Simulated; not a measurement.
A starting guess for VN:

```yaml
crystal:
  lattice:
    - [0.00000, 2.11115, 2.11115]
    - [2.11115, 0.00000, 2.11115]
    - [2.11115, 2.11115, 0.00000]
  atoms:
    - { symbol: N, position: [0.00000, 0.00000, 0.00000] }
    - { symbol: V, position: [0.50000, 0.50000, 0.50000], spin: 2.0 }
```

**Question.** What pressure does the unnamed program at the PBE level (PAW) find here?

**Answer.** -20.4 GPa.

**Question.** Cell and atoms are relaxed under the start's symmetry. What changes?

**Answer.** The volume shrinks by 7.4 % and the energy changes by -47 meV/atom; space group Fm-3m. Structure at the end of this first relaxation, on a coarse k-mesh:
```yaml
crystal:
  lattice:
    - [0.00000, 2.05797, 2.05797]
    - [2.05797, 0.00000, 2.05797]
    - [2.05797, 2.05797, 0.00000]
  atoms:
    - { symbol: N, position: [0.00000, 0.00000, 0.00000] }
    - { symbol: V, position: [0.50000, 0.50000, 0.50000] }
```

The PBE relaxation kept the symmetry of its start. The workflow began spin-polarised and lost its moments.

Potentials: the later of the program's two PAW sets.
